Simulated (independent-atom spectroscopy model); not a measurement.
**Electron backscattering and penetration of Li₄Fe₃Ni₃Sn₂O₁₆**

Material: Li₄Fe₃Ni₃Sn₂O₁₆, density 4.888 g/cm³ (from a DFT-relaxed cell). Monte Carlo simulation with 6000 electron tracks, free-atom Dirac elastic cross sections and the Joy-Luo stopping power; no straggling, secondaries or channelling.

Beam tilt 45° from the normal.

```csv
beam (keV),backscatter coefficient,mean exit energy / beam energy,depth holding 99 % of tracks (nm),median deposition depth (nm),radius holding 90 % of exits (nm)
5,0.35,0.69,170,49,110
7,0.35,0.70,300,87,190
15,0.37,0.71,1000,300,690
```

Run: 0.54 s of CPU time on 1 thread of Intel(R) Xeon(R) Processor @ 2.60GHz (shared host), peak memory 0.87 GiB.
